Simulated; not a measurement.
Ta₃Sn:
```xyz
4
Lattice="0.0000 3.3169 3.3169 3.3169 0.0000 3.3169 3.3169 3.3169 0.0000" Properties=species:S:1:pos:R:3 pbc="T T T"
Sn     0.0000     0.0000     0.0000
Ta     3.3169     3.3169     3.3169
Ta     1.6585     1.6585     1.6585
Ta     4.9754     4.9754     4.9754
```

Relaxed with PBEsol. Special points in fractions of this cell's reciprocal vectors: Γ (0.000, 0.000, 0.000); X (0.500, 0.000, 0.500); U (0.625, 0.250, 0.625); K (0.375, 0.375, 0.750); L (0.500, 0.500, 0.500); W (0.500, 0.250, 0.750).

**Question.** List the band energies nearest the Fermi level at these points for PBEsol with spin–orbit coupling (plane waves, PAW).

**Answer.** In eV from the Fermi level; about four levels below and three above (degenerate sets whole), none deeper than 8.9 eV; points with the same levels are listed once.

| k | below | above |
|---|---|---|
| Γ | -0.72 -0.72 -0.72 -0.72 | 0.31 0.31 2.67 2.67 2.67 2.67 |
| X | -1.29 -1.29 -1.27 -1.27 | 0.50 0.50 0.50 0.50 |
| U | -0.94 -0.94 -0.56 -0.56 | 0.01 0.01 0.36 0.36 |
| L | -0.73 -0.73 -0.59 -0.59 | 0.44 0.44 0.62 0.62 |
| W | -0.28 -0.28 -0.18 -0.18 | 0.31 0.31 1.58 1.58 |

Space group Fm-3m. The cell is a constructed one: a structure type filled with these elements; neither database checked (COD, Materials Project) lists it. COD files the formula under space group No. 223, so this cell is another polymorph or a model. Whether it is the stable phase at ambient conditions was not checked. The PBEsol relaxation kept the symmetry of its start. At this level the phase is mechanically unstable. No spin polarisation was allowed.

Potentials: the earlier of the program's two PAW sets. The files were generated under PBE; for other functionals the program regenerates the frozen cores, and for LDA and PBEsol the local potential too.
